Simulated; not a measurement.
Values for one crystal, relaxed and computed with PBEsol (plane waves, PAW); other levels are named.

```yaml
volume_per_atom: 12.51 Å³
electronic_character: metallic (no gap)
Formation energy from the elements (no fitted shifts): 0.38 eV/atom
highest_zone_centre_frequency: 801 cm⁻¹
Pressure derivative B′: 4.0
zone_centre_stability: no imaginary mode at Γ
Density of states at the Fermi level: 0.32 states/eV per atom (mean over ±0.08 eV)
```

Problem. Which of these materials gives this?
A) SiB, wurtzite
B) BP, P6_422 (B on 3c, P on 3d)
C) FeB, Cmcm (Fe on 4c, B on 4c)
D) AlBW, Cmcm (W on 4c, Al on 4c, B on 4c)

Solution. A, SiB, wurtzite

Space group P6_3mc (wurtzite). The first step of the workflow began from a Materials Project structure, measured or hypothetical; the Crystallography Open Database copy checked does not list it. Whether it is the stable phase at ambient conditions was not checked. Symmetry was held in the PBEsol relaxation. At this level the phase is mechanically unstable. Its formation energy is positive at this level, so the cell may be metastable or incomplete. As this level gives no gap, phonon frequencies hold no LO–TO term and depend on the k-mesh and smearing (Fermi–Dirac, 0.1 eV here). The references are the lowest solids computed at this level, not always the standard phases.

Potentials: the later of the program's two PAW sets.
